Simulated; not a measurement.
Input:

CsGeI3:
```
CsGeI3
1.0
    4.21766     2.43507     3.58885
   -4.21766     2.43507     3.58885
    0.00000    -4.87014     3.58885
Cs Ge I
1 1 3
Cartesian
  0.00000   0.00000   6.40262
  0.00000   0.00000   1.37804
  0.00000  -2.39285   2.74657
 -2.07227   1.19642   2.74657
  2.07227   1.19642   2.74657
```

This is the r²SCAN-relaxed structure.

Question: All from r²SCAN in a plane-wave PAW code, unless another level is named. Give the Bader charges.

Answer: Cs +0.87, Ge +0.71, I -0.52 e.

Space group R3m. The workflow started from a Materials Project entry (that database holds measured and hypothetical structures alike); the Crystallography Open Database files this formula in space group No. 160, but the cells were not matched. Whether it is the stable phase at ambient conditions was not checked. The cell was relaxed with r²SCAN under the symmetry of its start; of distortions, only those at the zone centre were tested. Spin–orbit coupling is left out wherever it is not named.

Potentials: the later of the program's two PAW sets.
